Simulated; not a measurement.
A run. Input:

Input:
```yaml
crystal:
  lattice:
    - [3.7838710273, 0.0, 0.0]
    - [-1.8919355137, 3.2769284343, 0.0]
    - [0.0, 0.0, 14.7655191479]
  atoms:
    - { symbol: Tb, position: [0.6666666667, 0.3333333333, 0.0847884597] }
    - { symbol: Tb, position: [0.3333333333, 0.6666666667, 0.9152115403] }
    - { symbol: Tb, position: [0.3333333333, 0.6666666667, 0.5847884597] }
    - { symbol: Tb, position: [0.6666666667, 0.3333333333, 0.4152115403] }
    - { symbol: C, position: [0.0, 0.0, 0.5] }
    - { symbol: C, position: [0.0, 0.0, 0.0] }
    - { symbol: I, position: [0.6666666667, 0.3333333333, 0.75] }
    - { symbol: I, position: [0.3333333333, 0.6666666667, 0.25] }
kpoints:
  mp_grid: { grid: [12, 12, 3] }
hamiltonian:
  xc: r2scan
  pseudopotentials: { kind: paw }
magnetization: { spin_polarized: true }
scf:
  occupations: { method: gaussian, width: 0.05 }
relax:
  f_tol: 0.01
  max_steps: 60
  cell: { stress_tol: 0.008 }
output: { eigenvalues: true, populations: true }
```

Output (shortened):

```
Tb: projections on atomic orbitals take those of the free atom [Kr 4d10] 4f9 5s2 5p6 5d0 6s2, of charge +0.00 (hamiltonian.pseudopotentials.projection_atoms) …
Pseudopotential: Tb, paw, valence charge 19
Pseudopotential: C, paw, valence charge 4
Pseudopotential: I, paw, valence charge 17
Functional definition: r2SCAN
Crystal: 8 atoms, lattice volume = 183.085 Å³
Basis set: ecut = 500 eV, 4589 PW (Γ), exchange–correlation on 120×120×432 points (64 copies of the dense FFT grid, shifted against one another)
Bands: 87, of which v1, the nominal top of the filled ones, is band 59 counted from 1 (58 counted from 0)
Symmetry: 24 space group operations
Space group: P63/mmc (ITA 194), of the structure as read, at distance tolerance 5.7e-5 Å
k-points: 38 of 432
Mixer restart at iter 1: flushing history
spin=Collinear: Kerker preconditioning applied to the charge; magnetization (m = ρ↑ − ρ↓) channel mixes plain (no charge-response kernel on spin).
Mixer restart at iter 19: flushing history
Mixer restart at iter 28: flushing history
Mixer restart at iter 30: flushing history
SCF 1 converged in 39 iterations: F = -55394.558744 eV  dr2 = 1.56e-8
relax step   1: F+E_penalty+E_count = -55394.55874416 eV  Δ(F+E_penalty+E_count) = +0.000e0 eV  max|allowed force component| = 1.896e-2 eV/Å  Δτ_max = 0.0000 Å  P = -0.003 GPa  Ω = 183.085 Å³  (39 SCF iters, dr2 threshold 1.00e-7 eV, accepted)
Crystal: 8 atoms, lattice volume = 183.114 Å³
spin=Collinear: Kerker preconditioning applied to the charge; magnetization (m = ρ↑ − ρ↓) channel mixes plain (no charge-response kernel on spin).
SCF 2 converged in 12 iterations: F = -55394.558027 eV  dr2 = 1.63e-8
relax step   2: F+E_penalty+E_count = -55394.55802654 eV  Δ(F+E_penalty+E_count) = +7.176e-4 eV  max|allowed force component| = 7.196e-2 eV/Å  Δτ_max = 0.0059 Å  P = +0.147 GPa  Ω = 183.114 Å³  energy of the carried Pulay correction = -8.473e-6 eV  (12 SCF …
Crystal: 8 atoms, lattice volume = 183.134 Å³
Basis set: ecut = 500 eV, 4601 PW (Γ), exchange–correlation on 120×120×432 points (64 copies of the dense FFT grid, shifted against one another)
spin=Collinear: Kerker preconditioning applied to the charge; magnetization (m = ρ↑ − ρ↓) channel mixes plain (no charge-response kernel on spin).
SCF 3 converged in 24 iterations: F = -55394.558788 eV  dr2 = 1.14e-13
relax step   3: F+E_penalty+E_count = -55394.55878844 eV  Δ(F+E_penalty+E_count) = -4.427e-5 eV  max|allowed force component| = 1.159e-3 eV/Å  Δτ_max = 0.0014 Å  P = +0.015 GPa  Ω = 183.134 Å³  energy of the carried Pulay correction = -1.417e-5 eV  (24 SCF iters, accepted)
Crystal: 8 atoms, lattice volume = 183.169 Å³
spin=Collinear: Kerker preconditioning applied to the charge; magnetization (m = ρ↑ − ρ↓) channel mixes plain (no charge-response kernel on spin).
SCF 4 converged in 12 iterations: F = -55394.558781 eV  dr2 = 4.58e-10
relax step   4: F+E_penalty+E_count = -55394.55878135 eV  Δ(F+E_penalty+E_count) = +7.081e-6 eV  max|allowed force component| = 3.863e-4 eV/Å  Δτ_max = 0.0002 Å  P = +0.006 GPa  Ω = 183.169 Å³  energy of the carried Pulay correction = -2.447e-5 eV  (12 SCF …
Crystal: 8 atoms, lattice volume = 183.169 Å³
spin=Collinear: Kerker preconditioning applied to the charge; magnetization (m = ρ↑ − ρ↓) channel mixes plain (no charge-response kernel on spin).
SCF 5 converged in 13 iterations: F = -55394.558810 eV  dr2 = 4.46e-13
relax step   5: F+E_penalty+E_count = -55394.55880988 eV  Δ(F+E_penalty+E_count) = -2.853e-5 eV  max|allowed force component| = 3.879e-4 eV/Å  Δτ_max = 0.0000 Å  P = +0.006 GPa  Ω = 183.169 Å³  stress off target by 6.29e-3 GPa  SCF on the basis re-selected at …
the relaxation's final electronic state is not compared with the one that a single-point calculation of its input finds at the relaxed geometry …
SCF converged after 13 iterations
Stability not checked (another_mixer)
Magnetization: 25.3298 μB (71.6649 up, 46.3351 down)
Absolute magnetization: 26.0009 μB (∫|ρ↑−ρ↓|, with the PAW one-centre terms)
Spin contamination: 0.1093 ħ² per cell (⟨S²⟩ above its minimum at these occupations)
Per-site moments (μB) at R_I (Å): [(6.049735911333601, 1.0384567057132024), (6.0497359113336, 1.0384567057132024), (6.049735911333602, 1.0384567057132028), (6.049735911333603, 1.0384567057132024), (-0.15420623720963775, 1.0384567057132024), …
Free energy (F): -55394.558810 eV
Harris-Foulkes:  -55394.558810 eV  (|F-HF|=0.00e0)
Internal energy: -55394.553978 eV  (E = F + TS)
E sigma→0 (E₀):  -55394.556394 eV
Entropy (-TS):   -0.004832 eV (-0.604 meV/atom)
Fermi energy:    13.844956 eV
--- Per-component energies (eV) ---
  E_band       = -621.758752
  E_kinetic    = 1982.103707
  E_local      = -14252.608142  (includes V_loc(G=0)·N_el)
  E_nonlocal   = 2480.925184
  E_hartree    = 6195.392864
  E_xc         = -1069.545434
  E_vxc        = -1329.316789  (∫ρ·V_xc dr)
  E_paw        = -36802.984014  (= ΣΔE_a)
  E_vpaw       = -1967.521316  (= ΣTr[D̂ρ^β])
  E_aug_tail   = -0.000056  (compensation charges beyond the density's cutoff)
  E_vtau       = 73.872971  (kinetic-family band-sum trace: ∫τ·v_τ [+ j·A + Jᵃ·Aᵃ] dr)
  E_ewald      = -13929.609950
  E_core_change = 1.771863  (= ΣΔE_core)
  E_smearing   = -0.004832  (= −TS)
  E_closure    = 0.000000  (closes the sum)
  Σ components = -55394.558810   (vs F -55394.558810, Δ=0.00e0)
--- Forces (eV/Å), atoms counted from 1 ---
  atom   1  Tb     0.00000000     0.00000000     0.00038789
  atom   2  Tb     0.00000000     0.00000000    -0.00038789
  atom   3  Tb     0.00000000     0.00000000     0.00038789
  atom   4  Tb     0.00000000     0.00000000    -0.00038789
  atom   5  C      0.00000000     0.00000000     0.00000000
  atom   6  C      0.00000000     0.00000000     0.00000000
  atom   7  I      0.00000000     0.00000000     0.00000000
  atom   8  I      0.00000000     0.00000000     0.00000000
  max |Σ_I F_I| component: 1.16e-17 eV/Å
--- Stress (GPa, compression-positive) ---
        0.006293       0.000000       0.000000
        0.000000       0.006293       0.000000
        0.000000       0.000000       0.005971
  P = ⅓ Tr σ = 0.0062 GPa (0.062 kbar)
--- Band table (eV; the first three rows and the last of 76) ---
  k-point 0 ↑: bands = ["-34.6377", "-34.6366", "-34.5648", "-34.5633", "-34.4271", "-34.4266", "-34.4174", "-34.4174", "-34.4174", "-34.4174", "-34.3692", "-34.3692", "-34.3692", "-34.3692", "-10.9244", "-10.8984", "-10.4196", "-10.4196", "-10.4187", …
  k-point 1 ↑: bands = ["-34.6374", "-34.6369", "-34.5644", "-34.5637", "-34.4270", "-34.4267", "-34.4174", "-34.4174", "-34.4174", "-34.4174", "-34.3692", "-34.3692", "-34.3692", "-34.3692", "-10.9182", "-10.9052", "-10.4194", "-10.4194", "-10.4189", …
  k-point 2 ↑: bands = ["-34.6352", "-34.6343", "-34.5645", "-34.5633", "-34.4270", "-34.4266", "-34.4174", "-34.4174", "-34.4173", "-34.4172", "-34.3691", "-34.3691", "-34.3689", "-34.3689", "-10.9163", "-10.8920", "-10.4689", "-10.4614", "-10.4305", …
  k-point 37 ↓: bands = ["-34.4301", "-34.4301", "-34.4204", "-34.4204", "-34.4201", "-34.4201", "-34.3669", "-34.3669", "-34.3667", "-34.3667", "-31.3060", "-31.3060", "-31.3056", "-31.3056", "-8.5453", "-8.5433", "-8.5347", "-8.5347", "-8.5269", "-8.5269", …
--- Relaxed structure (4 steps of the walk, 3 accepted, 1 SCFs on fresh bases) ---
  F+E_penalty+E_count = -55394.55880988 eV   max|allowed force component| = 3.879e-4 eV/Å   (the final SCF, on the basis selected at the relaxed cell)
  cell:  # Å, volume = 183.1694 Å³
    - [3.7843290742281943, 2.887100772760359e-11, 0.0]
    - [-1.8921645371391003, 3.2773251145472275, 0.0]
    - [0.0, 0.0, 14.7687758297621]
  atoms:
    - { symbol: Tb, position: [0.6666666666666666, 0.33333333333333326, 0.08467711681021502] }
    - { symbol: Tb, position: [0.3333333333333333, 0.6666666666666665, 0.9153228831897849] }
    - { symbol: Tb, position: [0.3333333333333333, 0.6666666666666665, 0.5846771168102151] }
    - { symbol: Tb, position: [0.6666666666666666, 0.33333333333333326, 0.41532288318978494] }
    - { symbol: C, position: [0.0, 0.0, 0.49999999999999994] }
    - { symbol: C, position: [0.0, 0.0, 0.0] }
    - { symbol: I, position: [0.6666666666666666, 0.33333333333333326, 0.7499999999999999] }
    - { symbol: I, position: [0.3333333333333333, 0.6666666666666665, 0.24999999999999997] }
--- Löwdin populations: 8 sites ---
  site symbol       q [e]    m [muB]
     0     Tb     18.7639     6.3555
     1     Tb     18.7639     6.3555
     2     Tb     18.7639     6.3555
     3     Tb     18.7639     6.3555
     4      C      4.5035    -0.1434
     5      C      4.5035    -0.1434
     6      I     16.8049    -0.0004
     7      I     16.8049    -0.0004
  spilling = 0.002774 (of n_electrons = 118.000000)
```

Cost: very roughly 15 core-minutes on shared cores.

Space group P6_3/mmc. The workflow started from a Materials Project entry (that database holds measured and hypothetical structures alike); the Crystallography Open Database copy checked does not list it. Its standing as an ambient phase is unchecked. The cell was relaxed with r²SCAN under the symmetry of its start; its stability against distortions is not shown here. The run shown started spin-polarised, from site moments left out of the input above, and ended ferromagnetic; the last run of the workflow is ferromagnetic, chosen from 4 collinear starts compared on coarse meshes (ties went to the first, and starts can fall back to one state), not a proven ground state. Caveat: open 4f shells can settle in a state that is not the lowest. No Hubbard U is applied. Spin–orbit coupling is left out wherever it is not named.

Potentials: the later of the program's two PAW sets.

The program is a plane-wave DFT code.
